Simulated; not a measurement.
Input:

LiTbCu2P2:
```
LiTbCu2P2
1.0
    3.96806     0.00000     0.00000
   -1.98403     3.43644     0.00000
    0.00000     0.00000     6.60288
Li Tb Cu P
1 1 2 2
Cartesian
  0.00000   0.00000   3.30144
  0.00000   0.00000   0.00000
  0.00000   2.29096   4.39135
  1.98403   1.14548   2.21154
  0.00000   2.29096   1.74137
  1.98403   1.14548   4.86151
```
The run is spin-polarised, in the one order tried: ferromagnetic.

This is the r²SCAN-relaxed structure.

### Question
All from the unnamed program at the r²SCAN level (PAW), unless another level is named. Predict the Bader charges.

### Answer
Li +0.86, Tb +1.66, Cu +0.05, P -1.31 e.

Space group P-3m1. The first step of the workflow began from a Materials Project structure, measured or hypothetical; the Crystallography Open Database copy checked does not list it. Whether it is the stable phase at ambient conditions was not checked. The r²SCAN relaxation kept the symmetry of its start; its stability against distortions is not shown here. The final state is ferromagnetic, the only order run, not a proven ground state. Caveat: open 4f shells can settle in a state that is not the lowest. Other orbital occupations within this spin state were not tried. No Hubbard U is applied. Scalar-relativistic: spin–orbit coupling is off unless named, which matters more the heavier the elements.

Potentials: the later of the program's two PAW sets.
